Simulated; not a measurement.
H₄BrN in space group P-43m (No. 215; H on 4e, Br on 1b, N on 1a) at seven volumes, DFT-r²SCAN+D4 with PAW potentials, the cubic cell held fixed and the atoms relaxed at each. One row is withheld.

```csv
V (Å³/atom),P (GPa),gap on the k-mesh (eV)
9.717,2.70,5.30
10.037,1.69,5.13
10.357,0.76,4.97
10.677,0.00,4.83
10.998,?,?
11.318,-1.11,4.58
11.638,-1.58,4.47
```

Q: Fit the shown pressures and predict the withheld one.

A: Third-order Birch–Murnaghan: P = (3/2)B₀(x^(7/2) − x^(5/2))[1 + (3/4)(B′ − 4)(x − 1)] with x = (V₀/V)^(2/3). Least squares on the six rows gives V₀ = 10.688 Å³/atom, B₀ = 22.65 GPa, B′ = 4.81. At V = 10.998, x = 0.9811 and P = -0.60 GPa. The run itself gave -0.62 GPa.

Q: Do the same for the gap.

A: A parabola in y = ln(V/V₀) gives E_g = 4.82 + (-4.6)y + (5)y² eV; at y = 0.0286 that is 4.70 eV. The run gave 4.70 eV.

The first step of the workflow began from a Materials Project structure, measured or hypothetical; the Crystallography Open Database files this formula in space group No. 215, but the cells were not matched. Its standing as an ambient phase is unchecked. Symmetry was held in the r²SCAN+D4 relaxation; its stability against distortions is not shown here. Scalar-relativistic: spin–orbit coupling is off unless named, which matters more the heavier the elements.

Potentials: the later of the program's two PAW sets.
